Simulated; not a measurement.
A starting guess for W2N:

```xyz
6
Lattice="4.1411 0.0000 0.0000 0.0000 4.1411 0.0000 0.0000 0.0000 6.3186" Properties=species:S:1:pos:R:3 pbc="T T T"
W      0.0000     0.0000     0.0000
W      2.0705     2.0705     0.0000
W      2.0705     0.0000     1.7060
W      0.0000     2.0705     4.6126
N      2.0705     0.0000     4.4230
N      0.0000     2.0705     1.8956
```

What pressure and largest force component does the unnamed program at the PBE level (PAW) find here?

-25.3 GPa and 0.24 eV/Å.

Cell and atoms are relaxed under the start's symmetry. What changes?

The volume shrinks by 31.2 % and the energy changes by -1797 meV/atom; space group P4/mmm (from P4/nmm). Structure at the end of this first relaxation, on a coarse k-mesh:
```xyz
6
Lattice="4.2132 0.0000 0.0000 0.0000 4.2132 0.0000 0.0000 0.0000 4.2000" Properties=species:S:1:pos:R:3 pbc="T T T"
W      0.0000     0.0000     0.0000
W      2.1066     2.1066     0.0000
W      2.1066     0.0000     2.1001
W      0.0000     2.1066     2.0999
N      2.1066     0.0000     4.2001
N      0.0000     2.1066    -0.0001
```

The cell is a constructed one: a structure type filled with these elements; neither database checked (COD, Materials Project) lists it. Whether it is the stable phase at ambient conditions was not checked. Symmetry was held in the PBE relaxation; whether a distortion lowers the energy is not shown. The run is not spin-polarised. Spin–orbit coupling is left out wherever it is not named.

Potentials: the later of the program's two PAW sets.
